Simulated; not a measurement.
## Ga2Cu single point

The input, for the program (plane waves, PAW):

```yaml
crystal:
  lattice:
    - [-1.939844, 3.177187, 3.725886]
    - [3.879688, 0.0, 0.0]
    - [1.939844, 3.177187, -3.725886]
  atoms:
    - { symbol: Cu, position: [0.8116, 0.5616, 0.6884] }
    - { symbol: Cu, position: [0.1884, 0.4384, 0.3116] }
    - { symbol: Ga, position: [0.2117, 0.1608, 0.8901] }
    - { symbol: Ga, position: [0.6099, 0.1608, 0.2883] }
    - { symbol: Ga, position: [0.7883, 0.8392, 0.1099] }
    - { symbol: Ga, position: [0.3901, 0.8392, 0.7117] }
  symmetry: { tolerance: 0.0003 }
kpoints:
  mp_grid: { grid: [8, 8, 8], shift: [0, 0, 0] }
  band_path:
    path:
      - [0.0, 0.0, 0.0]
      - [0.5, 0.0, -0.5]
      - [0.31776641, 0.36446718, -0.31776641]
      - [-0.31776641, 0.63553282, 0.31776641]
      - [0.0, 0.0, 0.0]
      - [0.43178851, 0.0, 0.43178851]
      - [0.56821149, 0.0, -0.43178851]
      - [0.5, 0.0, -0.5]
      - [0.0, 0.0, 0.0]
      - [0.0, 0.5, 0.0]
      - [0.25, 0.5, 0.25]
    npoints: 6
magnetization:
  spin_polarized: false
scf:
  occupations: { method: fermi_dirac }
  lower_state_search: "off"
  max_iter: 200
hamiltonian:
  pseudopotentials: { kind: paw }
  xc: pbesol
basis:
  ecutwfc: 420
  fft_grid_basis: typed
output:
  forces: true
  stress: true
  eigenvalues: true
  bader: true
  populations: true
  elf: true
  write_potential: true
  volumetric_format: npy
  dos:
    e_range: [-12, 8]
    de: 0.05
    projected: { site_lists: { Cu: [Cu], Ga: [Ga] } }
checkpoint:
  read: saved_state
```

The saved state is an earlier solution for the same cell, perhaps on another mesh. 

Excerpt of what it printed:

```
SCF iter   1: F=—  Δρ=1.14e-3  dr2=7.98e-4
SCF iter   2: F=—  Δρ=6.22e-4  dr2=3.27e-4
SCF iter   3: F=—  Δρ=2.85e-4  dr2=6.39e-5
SCF iter   4: F=—  Δρ=8.86e-5  dr2=8.65e-6
SCF iter   5: F=—  Δρ=1.92e-5  dr2=6.43e-7
SCF iter   6: F=—  Δρ=1.46e-5  dr2=1.47e-7
SCF iter   7: F=-28148.5479 eV  Δρ=5.72e-6  dr2=3.79e-8
Free energy (F): -28148.5479 eV
Harris-Foulkes:  -28148.5479 eV  (|F-HF|=5.80e-8)
Internal energy: -28148.4731 eV  (E = F + TS)
E sigma→0 (E₀):  -28148.5105 eV
Entropy (-TS):   -0.0748 eV (-12.465 meV/atom)
Fermi energy:    12.4993 eV
--- Forces (eV/Å), atoms counted from 1 ---
  atom   1  Cu     0.0000     0.0000     0.2562
  atom   2  Cu     0.0000     0.0000    -0.2562
  atom   3  Ga     0.0000    -0.7803    -1.0785
  atom   4  Ga     0.0000     0.7803    -1.0785
  atom   5  Ga     0.0000     0.7803     1.0785
  atom   6  Ga     0.0000    -0.7803     1.0785
--- Stress (GPa, compression-positive) ---
        9.2557       0.0000       0.0000
        0.0000      -1.8461       0.0000
        0.0000       0.0000       6.5140
  P = ⅓ Tr σ = 4.6412 GPa (46.412 kbar)
```

Origin: a known structure type with other elements, at an estimated volume, so it need not be a known compound.

The run behind this (6 atoms in its input) needed 1.7 min on one thread (processor not recorded). The program was a development build.
